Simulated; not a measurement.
In DFT-PBE with PAW potentials, PtRhN₂ in the trigonal phase (R-3m; Rh on 3b, Pt on 3a, N on 6c) relaxes to a = 2.942 Å, c = 18.642 Å. Rh has 6 nearest neighbours from 2.06 Å (octahedral); Pt has 2 nearest neighbours from 1.95 Å (linear). Its formation energy from the elements is 0.57 eV/atom, with no fitted shifts.

Electronic character: metallic (no gap). The magnetic state found is non-magnetic (starting moments vanished).

The bulk modulus is 214 GPa.

The start of the workflow was typed in or built on a structure type; neither database checked (COD, Materials Project) lists it. Its standing as an ambient phase is unchecked. Symmetry was held in the PBE relaxation; its stability against distortions is not shown here. The workflow began spin-polarised and lost its moments. Its formation energy is positive at this level, so the cell may be metastable or incomplete. The references are the lowest solids computed at this level, not always the standard phases (solids in place of the gases). Scalar-relativistic: spin–orbit coupling is off unless named, which matters more the heavier the elements.

Potentials: the later of the program's two PAW sets.
